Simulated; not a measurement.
W₂CS₂:
```
CELL_PARAMETERS angstrom
      3.06634     0.00000     0.00000
     -1.53317     2.65553     0.00000
      0.00000     0.00000    38.00000
ATOMIC_POSITIONS crystal
  S  0.00000 0.00000 0.42203
  W  0.66667 0.33333 0.46483
  C  0.00000 0.00000 0.50000
  W  0.33333 0.66667 0.53517
  S  0.00000 0.00000 0.57797
```
Free-standing layer in the xy plane with vacuum along z and no interaction between images.

In-plane strain on the PBE-relaxed layer, atoms relaxed; PBE in a plane-wave PAW code. Strained cells keep their symmetry and size, so buckling under compression is not allowed; words on stability below refer to the unstrained layer.

```
strain x / y (%)  ΔE (meV/atom)  tension xx (N/m)  tension yy (N/m)  thickness (Å)  work function (eV)
----------------  -------------  ----------------  ----------------  -------------  ------------------
-4 / -4                    68.5            -18.58            -18.58           6.09                4.89
-2 / -2                    16.1             -8.33             -8.33           6.01                5.07
-1 / 0                      1.6             -3.15             -0.77           5.95                5.13
0 / 0                       0.0              0.00              0.00           5.93                5.15
1 / 0                       1.4              2.78              0.85           5.91                5.16
2 / 2                      14.5              6.86              6.86           5.85                5.19
4 / 4                      55.9             12.64             12.64           5.77                5.23
```

Space group P-3m1 (M2XT2 MXene (hcp sites)-type). The layer was typed in or built on a layer type; whether it exists free-standing was not checked. The cell was relaxed with PBE under the symmetry of its start; whether a distortion lowers the energy is not shown. The run is not spin-polarised. Scalar-relativistic: spin–orbit coupling is off unless named, which matters more the heavier the elements.

Potentials: the later of the program's two PAW sets.
